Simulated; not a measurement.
# Al4Te: balancing the decomposition

Computed with an electronic-structure code, DFT PBE, scalar-relativistic, plane waves, PAW. Settings: cutoff 420 eV, Γ-centred meshes spaced at most about 0.3 Å⁻¹, and about 0.25 Å⁻¹ or finer for metals (2π included), Gaussian smearing. No spin polarisation.

Formation energies are uncorrected and refer to the elements' standard structures at the same level.

These are static total energies at zero pressure. Weakly bound directions are ill-defined at this level, which has no dispersion term (Al2Te3 P2_1/c). These runs have no spin–orbit coupling, which can matter for Te. The reference form of Te is held partly by dispersion forces, which this level lacks.

A trial structure of Al4Te (reached from: KIn4 type (I4/mmm); relaxed: space group I4/mmm (No. 139), a = 3.862 Å, c = 13.932 Å) has a formation energy of 0.157 eV/atom. At its composition the lowest mixture among the elements and 5 reference phases computed alike (others may be missing) consists of these:

```tsv
phase	source	ΔE_f (eV/atom)
Al (solid)	element	0.000
Al2Te3 (P2_1/c)	Materials Project	-0.456
```

Q: Write the balanced decomposition and find its energy per atom, per formula unit and per mole of formula units.

A: Balancing Al and Te gives 3 Al4Te → 10 Al + Al2Te3. The left side holds 15 atoms, and the products take 10/15 (Al) and 5/15 (Al2Te3) of them. The mixture therefore lies at 10/15 × (0.000) + 5/15 × (-0.456) = -0.152 eV/atom. The reaction energy is -0.152 − (0.157) = -0.309 eV/atom. Times 5 atoms that is -1.545 eV per Al4Te, and times 96.485 it is -149 kJ per mole of Al4Te. Decomposition is downhill, so the trial structure is unstable against this mixture.
